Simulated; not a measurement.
Trial structure of TbTeN3, not yet relaxed:

```cif
data_structure
_symmetry_space_group_name_H-M 'P4mm'
_symmetry_Int_Tables_number 99
_cell_length_a 4.1941
_cell_length_b 4.1941
_cell_length_c 4.6334
_cell_angle_alpha 90.000
_cell_angle_beta 90.000
_cell_angle_gamma 90.000
_cell_volume 81.50
loop_
_atom_site_label
_atom_site_type_symbol
_atom_site_symmetry_multiplicity
_atom_site_Wyckoff_symbol
_atom_site_fract_x
_atom_site_fract_y
_atom_site_fract_z
_atom_site_occupancy
Tb1 Tb 1 b 0.50000 0.50000 0.58251 1
Te1 Te 1 a 0.00000 0.00000 0.12359 1
N1 N 2 c 0.00000 0.50000 0.49416 1
N2 N 1 b 0.50000 0.50000 0.99578 1
```

Method: DFT PBE, scalar-relativistic, plane waves, PAW, and for the lanthanide a 4f-in-core norm-conserving potential. Cutoff 690 eV; k points 4×4×4 on the computed 5-atom cell (Γ-centred); Gaussian smearing, width 0.10 eV; no spin polarisation.

Formation energies are uncorrected and refer to the elements' standard structures at the same level (N₂ as a molecule).

Q: How far from equilibrium is it?

A: The pressure is 6.9 GPa (the mean over three directions, positive in compression), the largest force is 6.07 eV/Å, and the energy is +1.46 eV/atom against the elements. The shortest distance is 1.91 Å.

Q: How much does it gain on relaxing, and where does it end?

A: Relaxing gains about 0.67 eV/atom (the start's value is from the coarse mesh, so the gain is rough) in 15 ionic steps and ends at +0.79 eV/atom on the finer mesh. The symmetry stays P4mm (No. 99). The volume per atom stays near 16.3 Å³. The shortest distance goes from 1.91 Å (Tb–N) to 2.24 Å (Te–N). Conventional cell: a = 4.072 Å, c = 4.930 Å. Around Tb lie 5 N at 2.26–2.28 Å, 1 N at 2.65 Å and 4 Te at 3.46 Å; Te has 4 N at 2.24 Å, 4 N at 2.97 Å and 4 Tb at 3.46 Å; N on a site of symmetry 2mm is surrounded by 2 Te at 2.24 Å, 2 Tb at 2.26 Å, 2 N at 2.63 Å and 4 N at 2.88 Å; 1 more site not described.

The last run used a 10×10×8 mesh (in the run's order of axes) for its 5-atom cell and Gaussian smearing of 0.10 eV. These runs have no spin–orbit coupling, which can matter for Te. The reference form of Te is held partly by dispersion forces, which this level lacks. The relaxation can't lower the symmetry of the start. A structure relaxed within its symmetry needn't be a true minimum. Another cell of TbTeN3 relaxed alike, in P4mm, lies 0.66 eV/atom lower, so this cell isn't the stable form at this level.

The lanthanide is trivalent by construction, without f bands, f moments or other valences. The reference runs of the other elements, and any phases without the lanthanide, used 420 eV, which shifts energies against them by under 10 meV/atom. The lanthanide's reference is the lowest of its hcp, dhcp and fcc cells.

Wall time of the runs with 5 atoms in the input, where recorded: PBE single point, 8.6 s; PBE cell relaxation (3 runs), 89 s to 4.2 min each. They ran on one thread of Intel Xeon at 2.7 GHz. Launch command: `dft run input.yaml --threads 1 --pin off --max-ram 2560MiB --backend cpu --events-out ev --progress --plain --runs-dir out`. This isn't a like-for-like benchmark. The hosts were shared, so the times are rough. The program was a development build.
